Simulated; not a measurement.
A starting guess for GeRh:

```yaml
crystal:
  lattice:
    - [0.00000, 2.68897, 2.68897]
    - [2.68897, 0.00000, 2.68897]
    - [2.68897, 2.68897, 0.00000]
  atoms:
    - { symbol: Ge, position: [0.00000, 0.00000, 0.00000] }
    - { symbol: Rh, position: [0.50000, 0.50000, 0.50000] }
```

What pressure does PBE in a plane-wave PAW code find here?

-17.2 GPa.

Cell and atoms are relaxed under the start's symmetry. What changes?

The volume shrinks by 16.8 % and the energy changes by -209 meV/atom; space group Fm-3m. Structure at the end of this first relaxation, on a coarse k-mesh:
```yaml
crystal:
  lattice:
    - [0.00000, 2.52926, 2.52926]
    - [2.52926, 0.00000, 2.52926]
    - [2.52926, 2.52926, 0.00000]
  atoms:
    - { symbol: Ge, position: [0.00000, 0.00000, 0.00000] }
    - { symbol: Rh, position: [0.50000, 0.50000, 0.50000] }
```

A made-up cell: these elements were put on the sites of a structure type; neither database checked (COD, Materials Project) lists it. COD files the formula under space group No. 62, so this cell is another polymorph or a model. Its standing as an ambient phase is unchecked. The cell was relaxed with PBE under the symmetry of its start; its stability against distortions is not shown here. The run is not spin-polarised.

Potentials: the later of the program's two PAW sets.
